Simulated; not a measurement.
Problem. Each is relaxed and computed with an electronic-structure code at the PBEsol level (PAW). Which is the only metal?
A) FeSi2, Cmce (Fe on 8f, Fe on 8d, Si on 16g, Si on 16g)
B) WO3, P2_1/c (W on 4e, O on 4e, O on 4e, O on 4e)
C) SiRh, P2_1/c (Si on 4e, Rh on 4e)
D) SiGe, wurtzite

Solution. C, SiRh, P2_1/c (Si on 4e, Rh on 4e). SiRh: metal; FeSi2: gap 0.74 eV (indirect); WO3: gap 1.66 eV; SiGe: gap 0.35 eV (indirect). Standing as an ambient phase not checked: SiRh, P2_1/c (Si on 4e, Rh on 4e); FeSi2, Cmce (Fe on 8f, Fe on 8d, Si on 16g, Si on 16g); WO3, P2_1/c (W on 4e, O on 4e, O on 4e, O on 4e); SiGe, wurtzite. All cells were relaxed under the symmetry of their starts (and spin orders); stability against distortions was not tested throughout. Rows with no word on spin ran without spin polarisation. Spin–orbit coupling is left out wherever it is not named.

Potentials: the later of the program's two PAW sets.
